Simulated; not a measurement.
# Is this B5W stable against decomposition?

Level of theory: DFT PBE, scalar-relativistic, plane waves, PAW. Settings: cutoff 420 eV, Γ-centred meshes spaced at most about 0.3 Å⁻¹, and about 0.25 Å⁻¹ or finer for metals (2π included), Gaussian smearing. No spin polarisation.

Formation energies are uncorrected and refer to the elements' standard structures at the same level.

Temperature and zero-point effects are left out. Spin–orbit coupling, which can matter for W, is left out.

The competitors are the elements and 5 reference phases of this chemical system (from databases or known types: B2W, B4W, B5W2, BW, BW2), relaxed at the same level; other known phases may be missing.

The candidate was reached from: DyNi5 type (P6/mmm).

Space group P6/mmm (No. 191). a = 4.150 Å, b = 4.150 Å, c = 2.958 Å, α = 90.00°, β = 90.00°, γ = 120.00°
| atom | site | symmetry | x | y | z |
| --- | --- | --- | --- | --- | --- |
| B | 3g | mmm | 0.0000 | 0.5000 | 0.5000 |
| B | 2c | -6m2 | 0.3333 | 0.6667 | 0.0000 |
| W | 1a | 6/mmm | 0.0000 | 0.0000 | 0.0000 |

Question: Is it stable, and against what?

Answer: Not stable. Its formation energy is 0.825 eV/atom. The lowest competing mixture at this composition is this:

```tsv
phase	space group	source	share of atoms	ΔE_f (eV/atom)
B	-	element	0.5000	0.000
B2W	P6_3/mmc (No. 194)	Materials Project	0.5000	-0.338
```

The mixture lies at -0.169 eV/atom, and the candidate lies 0.99 eV/atom above it. The candidate matches no cell in the subsets of the Crystallography Open Database and the Materials Project at hand. The margin is far too high for a likely synthesis. It has the CaCu5 type. It holds B–B bonds in all directions (shortest 1.90 Å).
